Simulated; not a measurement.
Calculated ¹³⁷Ba NMR of the central transition for BaZnPF

Cell: a structure deposited in the COD whose atoms were relaxed with PBE, the cell held.

Space group P4/nmm:1 (No. 129); a = 4.1563, c = 9.4574 Å.

```
site  Wyckoff  site symmetry       x       y       z
  Ba       2c            4mm  0.5000  0.0000  0.3304
  Zn       2a           -4m2  0.5000  0.5000  0.0000
   P       2c            4mm  0.0000  0.5000  0.1492
   F       2b           -4m2  0.5000  0.5000  0.5000
```

One atom of each set is listed.

All values are calculated (DFT, PBE, plane waves and PAW, scalar-relativistic, 420 eV cutoff, Γ-centred 8×8×4 k-points, Fermi–Dirac smearing 0.05 eV), not measured.

¹³⁷Ba has I = 3/2 and Q = 236.0 mb (Pyykkö 2018); at 35.2 T its Larmor frequency is ν₀ = 167.7 MHz (from the bare nuclear moment; shielding lowers the observed one by a per cent or two). Only the quadrupole interaction is simulated: positions count from each site's isotropic chemical shift, and J coupling is left out, as are shift anisotropy and dipolar coupling, which fast spinning averages.

Simulated pattern of one Ba site (fast magic-angle spinning, Gaussian broadening 0.5 kHz):

```tsv
offset (kHz)	height
-10.771	0
-10.518	1
-10.265	3
-10.012	5
-9.759	5
-9.506	5
-9.253	6
-9.000	6
-8.747	6
-8.494	6
-8.241	6
-7.988	6
-7.735	6
-7.482	6
-7.229	7
-6.976	9
-6.723	26
-6.470	65
-6.217	77
-5.964	61
-5.711	50
-5.458	44
-5.205	42
-4.952	40
-4.699	39
-4.446	38
-4.193	38
-3.940	38
-3.687	39
-3.434	40
-3.181	41
-2.928	44
-2.675	47
-2.422	52
-2.169	61
-1.916	80
-1.663	100
-1.410	71
-1.157	19
-0.904	2
```

(1) Which |C_Q| and η does the pattern imply?

Results:

(1) The pattern spans 8.85 kHz before broadening and its centre of gravity is at -4.13 kHz, which fixes P_Q; the places of the horns and steps fix η. That gives P_Q = 5.26 MHz, |C_Q| = 5.26 MHz and η = 0.00. The sign of C_Q can't be read from the pattern.

An axis of threefold or higher order runs through Ba, so V_zz lies along it and η is zero.

Without spin–orbit coupling (the program notes it for Ba) the gradients can shift by some per cent, and by up to a factor of two, as the program warns. With a gap of 0.4 eV on this mesh, small gradients can still move by 0.1 × 10²¹ V/m² or more as the k-mesh gets denser.

The relaxation (3 steps) took 71 s of wall time (71 s of CPU time) and 0.61 GiB at its peak, on 1 thread of Arm Neoverse V1 (aarch64; 8 cores open to the job, memory cap 3.0 GiB, no GPU), a shared host with a load of 0.7 a core.
